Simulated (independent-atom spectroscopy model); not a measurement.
Simulated: angle-resolved photoelectron peak ratio of a uniform film on a substrate, with effective attenuation lengths from TPP-2M inelastic mean free paths (nominal band gaps) corrected for elastic scattering by the single-scattering albedo, Dirac-Hartree-Slater cross sections, magic-angle geometry in the dipole approximation. Angles are from the surface normal. Film Bi₂Se₃ (6.57 g/cm³) on MgO (3.58 g/cm³), photon energy 9251.7 eV, peaks Bi 3p3/2 (film) and Mg 1s (substrate).

Attenuation lengths: 8.50 nm for the film peak in the film, 10.8 nm for the substrate peak in the film and 12.8 nm in the substrate.

Question: The model is R = R∞·[1 − exp(−d/(L_f cos θ))]/exp(−d/(L_s cos θ)), with L_f and L_s the lengths of the film and substrate peaks in the film, and R∞ = 1.945 the ratio of the two bulk signals. How thick is the film?

```
emission angle (°)  film/substrate ratio
                 0                  5.08
                10                  5.21
                20                  5.63
                30                  6.48
                40                  8.09
                45                  9.45
                50                  11.5
                55                  14.8
```

Answer: d = 13 nm. At normal emission 1 − exp(−d/L_f) = 0.784 and exp(−d/L_s) = 0.300, which gives R ≈ 5.08.
